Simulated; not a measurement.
BiTe3, before and after

A trial structure of BiTe3 was built thus: random cell by space group and Wyckoff sites (Im-3m, No. 229). Lengths were set from tabulated atomic sizes, so they are only a guess.

start:

Space group Im-3m (No. 229). a = 6.417 Å, b = 6.417 Å, c = 6.417 Å, α = 90.00°, β = 90.00°, γ = 90.00°
```csv
atom,site,symmetry,x,y,z
Bi,2a,m-3m,0.0000,0.0000,0.0000
Te,6b,4/mm.m,0.5000,0.0000,0.0000
```

Computed with DFT PBE, scalar-relativistic, plane waves, PAW. Cutoff 420 eV, Gaussian smearing, Γ-centred meshes. Cell and atoms relax first on a coarse mesh, the cell is then made exact in the group found at 0.06 to 0.08 Å, and last on a converged mesh; the steps can't lower the symmetry of their start. No spin polarisation.

end:

Space group Im-3m (No. 229). a = 6.450 Å, b = 6.450 Å, c = 6.450 Å, α = 90.00°, β = 90.00°, γ = 90.00°
| atom | site | symmetry | x | y | z |
| --- | --- | --- | --- | --- | --- |
| Bi | 2a | m-3m | 0.0000 | 0.0000 | 0.0000 |
| Te | 6b | 4/mm.m | 0.5000 | 0.0000 | 0.0000 |

The symmetry stays Im-3m (No. 229). The volume per atom grows by 1.5 %, from 33.0 to 33.5 Å³. The shortest distance goes from 3.21 Å (Bi–Te and Te–Te) to 3.22 Å (Bi–Te and Te–Te).

* Volume per atom: 33.54 Å³
* Density: 7.33 g/cm³
* Formation energy: −0.04 eV/atom
* Gap on the 8×8×8 mesh of the 4-atom cell: 0 eV (a metal)

The zero of energy is the elements' standard structures at the same level; no fitted shifts are applied. It lies below the elements, which doesn't yet make it stable against other compounds or structures.

The last run used Gaussian smearing of 0.10 eV. Spin–orbit coupling, which can matter for Bi and Te, is left out. An odd number of electrons in the primitive cell allows no gap without spin; a larger cell or a magnetic state could open one. The cell is a metal run without spin; a magnetic state may lie lower. The reference form of Te is held partly by dispersion forces, which this level lacks. A later test with randomly moved atoms came back to the same energy, though modes that don't fit the test's cell weren't probed.

Cost: of two of the runs behind this (PBE cell relaxation; inputs of 4 atoms), the shorter took 18 s of wall time and the longer 72 s, on one thread of Arm Neoverse N1. Launch command: `dft run input.yaml --threads 1 --pin off --max-ram 2560MiB --backend cpu --events-out ev --progress --plain --runs-dir out`. The hosts were shared with other jobs. The program was a development build.
